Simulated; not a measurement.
**Is this SnTe2 stable against decomposition?**

Computed with DFT PBE, scalar-relativistic, plane waves, PAW. All cells share a 420 eV cutoff and Γ-centred k meshes spaced at most about 0.3 Å⁻¹ (about 0.25 or finer for metals, 2π included). No spin polarisation.

Energies over the elements count from the elements' standard structures at the same level, with no fitted energy shifts. The references include grey tin.

These are static total energies at zero pressure. These runs have no spin–orbit coupling, which can matter for Te. The reference form of Te is held partly by dispersion forces, which this level lacks.

The competitors are the elements and 1 reference phase of this chemical system (from databases or known types: SnTe), relaxed at the same level; other known phases may be missing.

The candidate was reached from: Sn between sheets of the Te type, stage 1.

```
CELL_PARAMETERS angstrom
3.03055 -4.16105 0.00000
3.03055 4.16105 0.00000
0.00000 0.00000 4.20416
ATOMIC_POSITIONS crystal
Sn 0.00000 0.00000 0.50000
Te 0.72040 0.27960 0.00000
Te 0.27960 0.72040 0.00000
```

Question: Where does it stand against these competitors?

Answer: Not stable. Its formation energy is 0.095 eV/atom. The lowest competing mixture at this composition is this:

| phase | space group | source | share of atoms | ΔE_f (eV/atom) |
| --- | --- | --- | --- | --- |
| Te | - | element | 0.3333 | 0.000 |
| SnTe | Fm-3m (No. 225) | Materials Project | 0.6667 | -0.288 |

The mixture lies at -0.192 eV/atom, and the candidate lies 0.29 eV/atom above it. The candidate matches no cell in the subsets of the Crystallography Open Database and the Materials Project at hand. A phase this far over the hull is unlikely to be made.
